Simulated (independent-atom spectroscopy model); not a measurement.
Model calculation of the refractive index n = 1 − δ + i β from Henke atomic scattering factors, independent atoms; the tables cover 30 eV to 30 keV.

The intended calculation: PrAs₂Rh₂, density 8.977 g/cm³, photon energy 5414.7 eV.

Q: This was typed. What does the program do?

```yaml
formula: PrAs2Rh2
density: 8.977   # g/cm3
photon_energy: 5.4147   # eV
```

A: It refuses the input: photon energy outside the tables. The energy was typed in keV where eV is read. The sound input gives δ = 5.270e-05 and β = 5.809e-06.
